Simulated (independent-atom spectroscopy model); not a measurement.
# X-ray reflectivity of TiN / Nb₂O₅ / Al₂O₃

Simulated: specular X-ray reflectivity by Parratt recursion with Névot-Croce roughness and Henke factors; no beam divergence or background; θ is the grazing angle of incidence, not 2θ. Photon energy 17479.3 eV; layers from the top.

| layer | density (g/cm³) | thickness (nm) | roughness of its top (nm) |
| --- | --- | --- | --- |
| TiN | 4.91 | 27.2 | 0.17 |
| Nb₂O₅ | 4.13 | 12.2 | 0.54 |
| Al₂O₃ | 3.95 | substrate | 0.78 |

(θ (°), log₁₀ R): (0.060, -0.01), (0.070, -0.01), (0.080, -0.01), (0.090, -0.01), (0.100, -0.01), (0.110, -0.02), (0.120, -0.02), (0.130, -0.03), (0.140, -0.09), (0.150, -0.31), (0.160, -1.13), (0.170, -1.01), (0.180, -1.02), (0.190, -1.27), (0.200, -1.60), (0.210, -1.79), (0.220, -1.76), (0.230, -1.70), (0.240, -1.74), (0.250, -1.93), (0.260, -2.24), (0.270, -2.40), (0.280, -2.26), (0.290, -2.16), (0.300, -2.21), (0.310, -2.38), (0.320, -2.60), (0.330, -2.74), (0.340, -2.71), (0.350, -2.65), (0.360, -2.63), (0.370, -2.66), (0.380, -2.77), (0.390, -2.95), (0.400, -3.12), (0.410, -3.11), (0.420, -2.99), (0.430, -2.93), (0.440, -2.97), (0.450, -3.12), (0.460, -3.31), (0.470, -3.40), (0.480, -3.36), (0.490, -3.28), (0.500, -3.26), (0.510, -3.29), (0.520, -3.38), (0.530, -3.50), (0.540, -3.62), (0.550, -3.66)

The reflectivity stays below one half from 0.15° on. Away from its ends the grid shows 6 minima deeper than 0.02 in log₁₀ R, and log₁₀ R is -3.7 at 0.55°.
